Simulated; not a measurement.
ScF3 (ReO3 type, Pm-3m) at seven volumes, plane-wave PAW PBEsol, scaled uniformly. One row is withheld.

```
V (Å³/atom)  P (GPa)  gap on the k-mesh (eV)
-----------  -------  ----------------------
14.785         11.19                    6.77
15.272          6.83                    6.61
15.760          3.14                    6.45
16.247         -0.01                    6.29
16.734         -2.68                    6.14
17.222             ?                       ?
17.709         -6.88                    5.84
```

Fit the shown pressures and predict the withheld one.

P = (3/2)B₀(x^(7/2) − x^(5/2))[1 + (3/4)(B′ − 4)(x − 1)] with x = (V₀/V)^(2/3). Least squares on the six rows gives V₀ = 16.246 Å³/atom, B₀ = 96.5 GPa, B′ = 4.41. At V = 17.222, x = 0.9619 and P = -4.95 GPa. The run itself gave -4.95 GPa.

Do the same for the gap.

A parabola in y = ln(V/V₀) gives E_g = 6.29 + (-5.2)y + (-1)y² eV; at y = 0.0583 that is 5.99 eV. The run gave 5.99 eV.

The workflow started from a Materials Project entry (that database holds measured and hypothetical structures alike); the Crystallography Open Database files this formula in space group No. 221, but the cells were not matched. Whether it is the stable phase at ambient conditions was not checked. Symmetry was held in the PBEsol relaxation; its stability against distortions is not shown here. The run is not spin-polarised.

Potentials: the later of the program's two PAW sets.
